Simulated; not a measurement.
# In2Se3 and its competing phases

Computed with DFT PBE, scalar-relativistic, plane waves, PAW. Settings: cutoff 420 eV, Γ-centred meshes spaced at most about 0.3 Å⁻¹, and about 0.25 Å⁻¹ or finer for metals (2π included), Gaussian smearing. No spin polarisation.

Energies over the elements count from the elements' standard structures at the same level, with no fitted energy shifts.

These are static total energies at zero pressure. The reference form of Se is held partly by dispersion forces, which this level lacks.

The competitors are the elements and 5 reference phases of this chemical system (from databases or known types: In2Se3, In3Se, In6Se7, InSe, InSe2), relaxed at the same level; some compounds that the Crystallography Open Database lists (In9Se14) aren't among them, so the margin is a lower bound.

The candidate was reached from: random cell.

```
In Se
1.0
     5.35734    0.00000    0.00000
     0.00000    5.35734    0.00000
     0.00000    0.00000    5.35734
In Se
2 3
Cartesian
  2.6787 2.6787 2.6787
  0.0000 0.0000 0.0000
  0.0000 2.6787 2.6787
  2.6787 0.0000 2.6787
  2.6787 2.6787 0.0000
```

Q: Where does it stand against these competitors?

A: Not the lowest form: another structure of the same formula lies lower. Its formation energy is 0.109 eV/atom. The lowest competing phase at this composition is this:

```
 phase     space group             source  share of atoms  ΔE_f (eV/atom)
In2Se3  P6_1 (No. 169)  Materials Project          1.0000          -0.531
```

The candidate lies 0.64 eV/atom above this phase. Its margin to the true hull is at least that. The candidate matches no cell in the subsets of the Crystallography Open Database and the Materials Project at hand. A phase this far over the hull is unlikely to be made.
